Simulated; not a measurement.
GdCd (CsCl type, Pm-3m) under volume change, the unnamed program at the r²SCAN level (PAW), scaled uniformly.

```json
[
 {"V (Å³/atom)": "24.161", "E − E(relaxed) (meV/atom)": "45.3", "P (GPa)": "6.59"},
 {"V (Å³/atom)": "24.957", "E − E(relaxed) (meV/atom)": "19.0", "P (GPa)": "4.04"},
 {"V (Å³/atom)": "25.754", "E − E(relaxed) (meV/atom)": "4.5", "P (GPa)": "1.86"},
 {"V (Å³/atom)": "26.550", "E − E(relaxed) (meV/atom)": "0.0", "P (GPa)": "0.00"},
 {"V (Å³/atom)": "27.347", "E − E(relaxed) (meV/atom)": "4.0", "P (GPa)": "-1.58"},
 {"V (Å³/atom)": "28.143", "E − E(relaxed) (meV/atom)": "15.4", "P (GPa)": "-2.94"},
 {"V (Å³/atom)": "28.940", "E − E(relaxed) (meV/atom)": "32.9", "P (GPa)": "-4.09"}
]
```

Problem. What does a third-order Birch–Murnaghan fit give for V₀, B₀ and B′?

Solution. V₀ = 26.55 Å³/atom, B₀ = 57.0 GPa, B′ = 4.3.

The workflow started from a Materials Project entry (that database holds measured and hypothetical structures alike); the Crystallography Open Database copy checked does not list it. With Gd and Cd taken as one species the cell has the higher symmetry Im-3m, so it may be an ordered model of a mixed-site phase. Its standing as an ambient phase is unchecked. The r²SCAN relaxation kept the symmetry of its start; its stability against distortions is not shown here. Spin order of the final state: ferromagnetic, chosen from 4 collinear starts compared on coarse meshes (ties went to the first, and starts can fall back to one state), not a proven ground state. The 4f shell is in the valence, and the state reached may lie above the lowest one. Other orbital occupations within this spin state were not tried. No Hubbard U is applied. Spin–orbit coupling is left out wherever it is not named.

Potentials: the later of the program's two PAW sets.
